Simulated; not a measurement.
Ca$_{3}$BiN (anti-perovskite, Pm-3m) under volume change, DFT-PBE with PAW potentials, scaled uniformly.

```tsv
V (Å³/atom)	E − E(relaxed) (meV/atom)	P (GPa)	gap on the k-mesh (eV)
21.566	38.1	6.22	0.25
22.277	16.0	3.81	0.30
22.988	3.8	1.76	0.35
23.699	0.0	0.00	0.39
24.410	3.4	-1.51	0.43
25.121	13.1	-2.80	0.47
25.832	28.0	-3.91	0.50
```

**Question.** What does a third-order Birch–Murnaghan fit give for V₀, B₀ and B′?

**Answer.** V₀ = 23.70 Å³/atom, B₀ = 54.2 GPa, B′ = 4.2.

**Question.** How does the gap respond to pressure near equilibrium?

**Answer.** dE_g/d ln V ≈ 1.4 eV, so dE_g/dP = −(dE_g/d ln V)/B₀ ≈ -25 meV/GPa (for the gap sampled on this mesh).

The workflow started from an entry of the Crystallography Open Database (COD). Its standing as an ambient phase is unchecked. Symmetry was held in the PBE relaxation; its stability against distortions is not shown here. Scalar-relativistic: spin–orbit coupling is off unless named, which matters more the heavier the elements.

Potentials: the later of the program's two PAW sets.
